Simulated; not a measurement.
According to DFT-LDA with PAW potentials, AlN in the rock salt structure (Fm-3m) relaxes to a = 4.010 Å. Al has 6 nearest neighbours from 2.01 Å (octahedral); N has 6 nearest neighbours from 2.01 Å (octahedral). Its formation energy from the elements is -1.57 eV/atom, with no fitted shifts.

The Kohn–Sham gap is 4.71 eV (indirect). The valence maximum lies at Γ and the conduction minimum at X (3 equivalent valleys). The electron mass is 0.34, 0.34, 0.59 mₑ (principal values).

An equation-of-state fit gives a bulk modulus of 276 GPa. The relaxed-ion elastic constants in GPa are C11 = 481, C12 = 175, C44 = 326. The elastic constants imply a Debye temperature near 1230 K. Perturbation theory gives ε∞ = 5.04. Letting the ions move raises it to ε0 = 17.7. Born charges are Al +2.95, N -2.95 e. The phonon dispersion is stable (no imaginary branch). Without the LO–TO term the highest mode at Γ lies at 59.3 meV.

This is a known high-pressure phase of the composition, computed here at zero pressure and temperature. Symmetry was held in the LDA relaxation. The volume moved by -39 % from the start of the relaxation. The references are the lowest solids computed at this level, not always the standard phases (solids in place of the gases).

Potentials: the earlier of the program's two PAW sets. The files were generated under PBE; for other functionals the program regenerates the frozen cores, and for LDA and PBEsol the local potential too.
